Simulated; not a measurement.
Relaxed-ion elastic tensor of CdSe (rock salt, Fm-3m) in GPa (Voigt order), PBE in a plane-wave PAW code; density 6.73 g/cm³, 23.61 Å³ per atom.

```
 103  38.8  38.8   0.0   0.0   0.0
38.8   103  38.8   0.0   0.0   0.0
38.8  38.8   103   0.0   0.0   0.0
 0.0   0.0   0.0  25.3   0.0   0.0
 0.0   0.0   0.0   0.0  25.3   0.0
 0.0   0.0   0.0   0.0   0.0  25.3
```

**Question.** Is the crystal mechanically stable?

**Answer.** Yes: the smallest eigenvalue of C is 25.3 GPa.

**Question.** Work out the Voigt, Reuss and Hill averages.

**Answer.** K_V = 60.1, K_R = 60.1, K_H = 60.1; G_V = 28.0, G_R = 27.6, G_H = 27.8 GPa.

**Question.** Give Young's modulus, Poisson's ratio, Pugh's ratio and the universal anisotropy index.

**Answer.** E = 9KG/(3K + G) = 72.2 GPa; ν = 0.30; K/G = 2.16 (ductile by the Pugh limit of 1.75); A_U = 5G_V/G_R + K_V/K_R − 6 = 0.07.

**Question.** Estimate the sound speeds and the Debye temperature.

**Answer.** v_l = √((K + 4G/3)/ρ) = 3800 m/s, v_t = √(G/ρ) = 2030 m/s, mean 2270 m/s; Θ = (h/k)(3n/4πV)^(1/3) v_m = 235 K.

**Question.** Give the Zener ratio and Young's modulus along [100], [110] and [111].

**Answer.** A = 2C44/(C11 − C12) = 0.79; 1/E = S11 − 2(S11 − S12 − S44/2)Γ with Γ = 0, 1/4, 1/3 gives 81.5, 69.7, 66.5 GPa.

**Question.** Solve the Christoffel equation for the three sound speeds along [100], [110], [111].

**Answer.** Eigenvalues of C_ijkl n_j n_l equal ρv². In km/s, slowest first: [100] 1.94, 1.94, 3.91; [110] 1.94, 2.18, 3.78; [111] 2.10, 2.10, 3.73.

This is a known high-pressure phase of the composition, computed here at zero pressure and temperature. The PBE relaxation kept the symmetry of its start; of distortions, only those at the zone centre were tested. As this level gives no gap, shear constants depend on the k-mesh and smearing (Fermi–Dirac, 0.1 eV here).

Potentials: the later of the program's two PAW sets.
